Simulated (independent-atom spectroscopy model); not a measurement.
Simulated without chemical shifts from Dirac-Slater cross sections, dipole angular factors and TPP-2M paths; analyser transmission is flat. The TPP-2M gap parameter is set to 0, which shortens the paths if the solid is an insulator. At this photon energy non-dipole terms are ignored and TPP-2M is extrapolated. Listed are full shells bound by more than 14 eV, with kinetic energy above 150 eV and area above 1 % of the strongest (a doublet is listed only if both partners pass the cuts on binding and kinetic energy, and then whole if its stronger partner passes 1 %); Auger lines and the 2s levels of N, O and F are left out, and shallow levels are bands in real solids. Conditions: photon energy 2984.3 eV, 54.7° between source and analyser; density 5.994 g/cm³.

Q: Every element of the compound shows at least one peak. Which elements are present, and in what ratio?

| binding energy (eV) | relative intensity |
| --- | --- |
| 21.1 | 5.3 |
| 37.5 | 2.0 |
| 120.5 | 36.1 |
| 224.6 | 23.3 |
| 243.3 | 12.1 |
| 284.2 | 6.6 |
| 319.2 | 10.3 |
| 980.4 | 100.0 |
| 1003.3 | 70.3 |
| 1297.0 | 73.6 |
| 1403.0 | 35.5 |
| 1575.0 | 23.8 |

In this model the signal per atom, relative to the largest, is 1.00 for the peak at 980.4, 0.0330 for the peak at 284.2.

A: NdC₂. Assignments: 21.1 Nd 5p, 37.5 Nd 5s, 120.5 Nd 4d, 224.6 Nd 4p3/2, 243.3 Nd 4p1/2, 284.2 C 1s, 319.2 Nd 4s, 980.4 Nd 3d5/2, 1003.3 Nd 3d3/2, 1297.0 Nd 3p3/2, 1403.0 Nd 3p1/2, 1575.0 Nd 3s. Intensity over signal per atom gives Nd 100.0/1.00 ≈ 100, C 6.6/0.0330 ≈ 200, in the ratio 1 : 2.
